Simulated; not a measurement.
CrMoO4:
```
CrMoO4
1.0
    3.21705    -3.32744     0.00000
    3.21705     3.32744     0.00000
    0.00000     0.00000     2.92107
Cr Mo O
1 1 4
Direct
  0.00000   0.00000   0.00000
  0.50000   0.50000   0.50000
  0.20325   0.20325   0.50000
  0.79675   0.79675   0.50000
  0.29544   0.70456   0.00000
  0.70456   0.29544   0.00000
```
The run started spin-polarised and ended ferromagnetic.

Relaxed with r²SCAN. Special points in fractions of this cell's reciprocal vectors: Γ (0.000, 0.000, 0.000); Y (-0.500, 0.500, 0.000); C0 (-0.484, 0.516, 0.000); Σ0 (0.484, 0.484, 0.000); Z (0.000, 0.000, 0.500); A0 (0.484, 0.484, 0.500); E0 (-0.484, 0.516, 0.500); T (-0.500, 0.500, 0.500); S (0.000, 0.500, 0.000); R (0.000, 0.500, 0.500).

### Question
List the band energies nearest the Fermi level at these points for r²SCAN (plane waves, PAW).

### Answer
In eV from the Fermi level; about four levels below and three above (degenerate sets whole), none deeper than 8.9 eV; points with the same levels are listed once.

```csv
k,below,above
Γ ↑,-1.81 -1.64 -1.56 -0.60,1.87 1.90 3.79
Y ↑,-1.79 -1.74 -0.57 -0.26,1.92 2.80 3.78
C0 ↑,-1.79 -1.74 -0.56 -0.26,1.91 2.80 3.77
Z ↑,-3.64 -1.24 -1.18 -0.47,0.82 0.99 1.18
A0 ↑,-2.84 -1.43 -1.25 -0.98,0.31 0.36 1.00
T ↑,-2.83 -1.43 -1.25 -0.96,0.31 0.35 1.00
S ↑,-1.62 -1.24 -0.87 -0.69,0.60 1.38 2.87
R ↑,-3.17 -2.04 -1.93 -1.23,0.71 0.94 1.15
Γ ↓,-2.73 -2.71 -1.99 -0.91,0.46 1.06 1.73
Y ↓,-3.49 -3.40 -3.39 -0.96,0.50 1.62 2.31
C0 ↓,-3.47 -3.40 -3.40 -0.96,0.50 1.63 2.31
Z ↓,-4.59 -4.42 -3.63 -3.37,1.29 1.66 1.76
A0 ↓,-3.96 -3.37 -2.81 -2.74,0.81 1.00 1.68
S ↓,-3.66 -2.88 -2.75 -0.32,1.36 1.87 2.33
R ↓,-4.39 -3.95 -3.34 -3.12,0.32 0.61 1.66
```

Space group Cmmm. The workflow started from a Materials Project entry (that database holds measured and hypothetical structures alike); the Crystallography Open Database copy checked does not list it. Its standing as an ambient phase is unchecked. The r²SCAN relaxation kept the symmetry of its start; whether a distortion lowers the energy is not shown. The final state is ferromagnetic, chosen from 5 collinear starts compared on coarse meshes (near-ties went to the first, and starts can fall back to one state), not a proven ground state: two antiferromagnetic orders in doubled cells came out slightly lower in that comparison. Other orbital occupations within this spin state were not tried. No Hubbard U is applied. For itinerant 3d metals, meta-GGAs of the SCAN family and hybrids are commonly reported to give too large moments. The compound may be a true metal, but semilocal functionals without U, or a wrong spin order, can also close a gap. Scalar-relativistic: spin–orbit coupling is off unless named, which matters more the heavier the elements.

Potentials: the later of the program's two PAW sets.
